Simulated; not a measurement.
A starting guess for HfN:

```xyz
2
Lattice="0.0000 2.2370 2.2370 2.2370 0.0000 2.2370 2.2370 2.2370 0.0000" Properties=species:S:1:pos:R:3 pbc="T T T"
N      0.0000     0.0000     0.0000
Hf     2.2370     2.2370     2.2370
```

**Question.** What pressure does PBE (plane waves, PAW) find here?

**Answer.** 14.4 GPa.

**Question.** Cell and atoms are relaxed under the start's symmetry. What changes?

**Answer.** The volume grows by 5.0 % and the energy changes by -24 meV/atom; space group Fm-3m. Structure at the end of this first relaxation, on a coarse k-mesh:
```xyz
2
Lattice="0.0000 2.2740 2.2740 2.2740 0.0000 2.2740 2.2740 2.2740 0.0000" Properties=species:S:1:pos:R:3 pbc="T T T"
N      0.0000     0.0000     0.0000
Hf     2.2740     2.2740     2.2740
```

The PBE relaxation kept the symmetry of its start. The run is not spin-polarised. Spin–orbit coupling is left out wherever it is not named.

Potentials: the later of the program's two PAW sets.
